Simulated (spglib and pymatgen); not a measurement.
# HgF structure problem

```
CELL_PARAMETERS angstrom
     -1.82947     1.82947     5.52275
      1.82947    -1.82947     5.52275
      1.82947     1.82947    -5.52275
ATOMIC_POSITIONS crystal
  Hg 0.88452 0.88452 0.00000
  Hg 0.11548 0.11548 0.00000
  F  0.68815 0.68815 0.00000
  F  0.31185 0.31185 0.00000
```

Task: Give the reciprocal lattice vectors (with 2π) and the volume of the Brillouin zone.

Result: rows in 1/Å:
```
0.0000  1.7172  0.5688
1.7172  0.0000  0.5688
1.7172  1.7172  0.0000
```

Zone volume 3.355 Å⁻³.

Task: Reduce the Γ-centred 13×13×13 Monkhorst–Pack mesh by symmetry and time reversal: how many points are left?

Result: 196 of 2197.

Coordinates from mp-706 of the Materials Project (computed, not measured). By spglib and pymatgen, symprec 0.01 Å.
